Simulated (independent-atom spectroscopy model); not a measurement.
# X-ray reflectivity of TiSi₂ / Zr / Ta / Al₂O₃

Calculated: specular X-ray reflectivity by Parratt recursion with Névot-Croce roughness and Henke factors; no beam divergence or background; θ is the grazing angle of incidence, not 2θ. Photon energy 17479.3 eV; layers from the top.

```
layer  density (g/cm³)  thickness (nm)  roughness of its top (nm)
TiSi₂             3.75              21                       0.45
   Zr             6.13            42.5                       0.56
   Ta             14.4              40                       0.49
Al₂O₃             3.95       substrate                       0.82
```

```
θ (°)  log₁₀ R
 0.06    -0.01
 0.07    -0.01
 0.08    -0.01
 0.09    -0.01
  0.1    -0.01
 0.11    -0.02
 0.12    -0.03
 0.13    -0.05
 0.14    -0.27
 0.15    -0.21
 0.16    -0.21
 0.17    -0.73
 0.18    -0.25
 0.19    -0.39
  0.2    -0.35
 0.21    -0.40
 0.22    -0.42
 0.23    -0.90
 0.24    -0.73
 0.25    -1.26
 0.26    -1.30
 0.27    -1.46
 0.28    -1.82
 0.29    -1.39
  0.3    -2.02
 0.31    -2.63
 0.32    -1.55
 0.33    -2.03
 0.34    -3.15
 0.35    -2.05
 0.36    -2.15
 0.37    -2.36
 0.38    -2.44
 0.39    -2.58
  0.4    -2.45
 0.41    -2.20
 0.42    -3.07
 0.43    -3.51
 0.44    -2.40
 0.45    -2.82
 0.46    -3.16
 0.47    -2.88
 0.48    -2.95
 0.49    -2.97
  0.5    -2.72
 0.51    -3.34
 0.52    -4.10
 0.53    -2.87
 0.54    -3.15
 0.55    -3.79
 0.56    -3.39
 0.57    -3.25
 0.58    -3.68
 0.59    -3.10
  0.6    -3.56
 0.61    -4.50
 0.62    -3.46
 0.63    -3.34
 0.64    -4.25
 0.65    -3.89
```

The reflectivity stays below one half from 0.19° on. Away from its ends the grid shows 16 minima deeper than 0.02 in log₁₀ R, and log₁₀ R is -3.9 at 0.65°. Above the critical angle this step would barely resolve the fastest fringes.
